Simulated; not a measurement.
DyTe: a first pass over candidate cells

All numbers below come from an electronic-structure code, DFT PBE, scalar-relativistic, plane waves, PAW, and for the lanthanide a 4f-in-core norm-conserving potential. Each cell gets a short relaxation within its symmetry: 630 eV, a coarse mesh through Γ, smearing of 0.2 eV, at most 16 steps to 0.08 eV/Å and 0.8 GPa. No spin polarisation. Energies are free energies per atom, good to about 0.1 eV/atom between metallic cells, end volumes are rough, and groups of ends are read at 0.1 Å.

The candidates are structure types from databases with the species swapped and random cells on Wyckoff sites, with guessed sizes.

```csv
#,made from,sites,V start (Å³/atom)
1,random sites (Fm-3m),Dy 4b; Te 4a,36.3
2,PrSb cell (P4/mmm),Dy 1a; Te 1d,24.4
3,random sites (Cmmm),Dy 2b; Te 2c,35.5
4,random sites (P2_13),Dy 4a; Te 4a,33.5
5,TiNb cell (Cmmm),Dy 2c; Te 2a,35.0
6,ScGa cell (Cmcm),Dy 4c; Te 4c,32.5
7,random sites (P4/mmm),Dy 2h; Te 2f,35.0
8,random sites (Cmcm),Dy 4c; Te 4a,31.8
9,TiIr cell (P4/mmm),Dy 1d; Te 1a,31.6
10,random sites (P4/mmm),Dy 1b; Te 1c,33.6
11,random sites (P6mm),Dy 1a; Te 1a,30.0
12,CrSe cell (P6_3/mmc),Dy 2a; Te 2c,26.7
13,ScSe cell (Fm-3m),Dy 4a; Te 4b,26.4
14,random sites (P3m1),Dy 1a; Te 1c,35.2
15,random sites (Pm-3m),Dy 1b; Te 1a,35.7
16,LiIr cell (P-6m2),Dy 1f; Te 1c,31.4
17,random sites (P-6m2),"Dy 1b, 1a, 1e; Te 3j",36.0
18,random sites (P4/mmm),Dy 1a; Te 1b,32.8
19,MgPd cell (Pm-3m),Dy 1a; Te 1b,29.9
20,LiPd cell (P-6m2),Dy 1b; Te 1e,31.7
21,random sites (P6_3/mmc),Dy 2c; Te 2d,33.8
```

Task: What does the screen give?

Result: The lowest end has space group Fm-3m (No. 225) and 29.2 Å³/atom; candidates 1 and 13 both fall into it. The lowest start before relaxing, candidate 13, is one of them. 5 other ends lie within 0.1 eV/atom of it, so the top isn't resolved yet.

```csv
#,E start (eV/atom),E end (eV/atom),end group,V end (Å³/atom),finished,same end as
1,0.24,0.00,Fm-3m,29.2,yes,-
12,0.08,0.00,P6_3/mmc,29.7,yes,-
16,0.86,0.01,P-6m2,29.4,yes,-
13,0.07,0.01,Fm-3m,29.2,yes,1
20,0.68,0.01,P-6m2,29.2,yes,16
14,0.46,0.01,P-6m2,29.4,yes,16
8,1.71,0.03,P6_3/mmc,29.3,yes,-
6,0.71,0.06,Cmcm,32.8,yes,-
4,2.14,0.07,P2_13,29.0,yes,-
2,0.41,0.12,Pm-3m,26.9,yes,-
9,0.40,0.13,Pm-3m,26.9,yes,2
15,0.49,0.13,Pm-3m,27.0,yes,2
19,0.19,0.13,Pm-3m,27.0,yes,2
10,0.68,0.13,Pm-3m,26.8,yes,2
5,0.97,0.13,Cmmm,26.7,yes,2
21,0.78,0.26,P6_3/mmc,36.1,yes,-
7,1.91,0.92,P4/mmm,46.6,yes,-
3,1.58,1.16,Cmmm,34.6,yes,-
11,2.15,1.19,P6/mmm,34.1,yes,-
18,1.31,1.23,P4/mmm,35.6,yes,-
17,4.29,1.81,P-6m2,57.2,yes,-
```

Energies count from the lowest end; groups are read at 0.1 Å. Ends are matched loosely, so a merged end can be a slightly distorted copy, and ends listed apart can be strained forms of one structure.

Spin–orbit coupling, which can matter for Te, is left out. The runs shown took about 20 CPU minutes on Arm Neoverse V2, a shared host. Some structure types and database cells were kept out of the candidates from the start, so a known form may be missing.

The lanthanide is trivalent by construction, without f bands, f moments or other valences.
